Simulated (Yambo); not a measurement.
BSE-type run in Yambo on a free-standing WS$_{2}$ monolayer (symmetry P-6m2, slab cell 16.1 Å high), at zero momentum.

Quantum ESPRESSO step (PBE, PseudoDojo standard norm-conserving files, scalar-relativistic):
```
&CONTROL
  calculation = 'nscf'
  pseudo_dir = './pseudo'
  outdir = './out'
/
&SYSTEM
  ibrav = 0
  nat = 3
  ntyp = 2
  ecutwfc = 74.0
  ecutrho = 296.0
  occupations = 'fixed'
  force_symmorphic = .true.
  nbnd = 43
  assume_isolated = '2D'
/
&ELECTRONS
  conv_thr = 3.0000000000000004e-09
  diago_full_acc = .true.
  diago_thr_init = 1e-08
/
ATOMIC_SPECIES
S 32.0600 S.upf
W 183.8400 W.upf
CELL_PARAMETERS angstrom
  3.159155323963   0.000000000000   0.000000000000
 -1.579577661982   2.735908765053   0.000000000000
  0.000000000000   0.000000000000  16.100000000000
ATOMIC_POSITIONS crystal
S   0.333333333000   0.666666667000  -0.097926262500
S   0.333333333000   0.666666667000   0.097926262500
W   0.666666666333   0.333333333667   0.000000000000
K_POINTS automatic
18 18 1 0 0 0
```

Yambo input:
```
rim_cut
optics
bse
bss
dipoles
RandQpts= 1000000
RandGvec= 2 Ry
CUTGeo= "slab z"
FFTGvecs= 30 Ry
BSKmod= "HARTREE"
BSEmod= "resonant"
BSSmod= "hs"
BSENGexx= 10 Ry
% KfnQP_E
 0.908 | 1.0 | 1.0 |
%
% BSEQptR
 1 | 1 |
%
% BSEBands
 8 | 18 |
%
% BEnRange
 0.0 | 8.2 | eV
%
% BDmRange
 0.1 | 0.1 | eV
%
BEnSteps= 164
% BLongDir
 1.0 | 0.0 | 0.0 |
%
BSHayTrs= -0.02
BSSNEig= 24
WRbsWF
```

From the report:

The dimension is k points × valence × conduction bands = 324 × 6 × 5 = 9720.
```
  [SLEPC] Approach                          : Krylov-Schur
  [SLEPC] Number of requested eigenvalues   :  24
  [SLEPC] Number of eigenvalues        [NEV]:  24
   [K] Dimension                                    :   9720
   [K] Bands                                        :   8  18
   [K] Exchange res                                 : yes
   [K] Correlation res                              : no
   [K] W interaction is bare                        : no
   [K] RL vectors exchange                          :   469
```

Spin-orbit coupling is not included.

Geometry relaxed with PBE+D3(BJ).
